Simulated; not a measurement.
Bi:
```
CELL_PARAMETERS angstrom
      3.26676     0.00000     0.00000
     -1.63338     2.82909     0.00000
      0.00000     0.00000    26.00000
ATOMIC_POSITIONS crystal
  Bi 0.00000 0.00000 0.50000
```
Free-standing layer in the xy plane with vacuum along z and no interaction between images.

Relaxed with r²SCAN+D4.

Problem. All from the unnamed program at the r²SCAN+D4 level (PAW), unless another level is named. Give the electronic character.

Solution. metallic.

Problem. And the gap with spin–orbit coupling?

Solution. none.

Problem. Predict the work function.

Solution. 4.50 eV.

Space group P6/mmm (flat triangular-type). The layer was typed in or built on a layer type; whether it exists free-standing was not checked. It is flat by the symmetry kept. The r²SCAN+D4 relaxation kept the symmetry of its start; whether a distortion lowers the energy is not shown. The pairwise dispersion correction was not fitted to metals. Scalar-relativistic: spin–orbit coupling is off unless named, which matters more the heavier the elements.

Potentials: the later of the program's two PAW sets.
